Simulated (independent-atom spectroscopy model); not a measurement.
Calculated: refractive index n = 1 − δ + i β from Henke atomic scattering factors, independent atoms; the tables cover 30 eV to 30 keV.

The intended calculation: ThCd₃, density 9.488 g/cm³, photon energy 524.9 eV.

Task: This was typed. What does the program do?

```yaml
formula: Th3Cd
density: 9.488   # g/cm3
photon_energy: 524.9   # eV
```

Result: It runs and returns δ = 1.380e-03, β = 1.805e-03. The atom counts were typed in reverse order, Th₃Cd for ThCd₃. The sound input gives δ = 1.639e-03 and β = 2.656e-03.
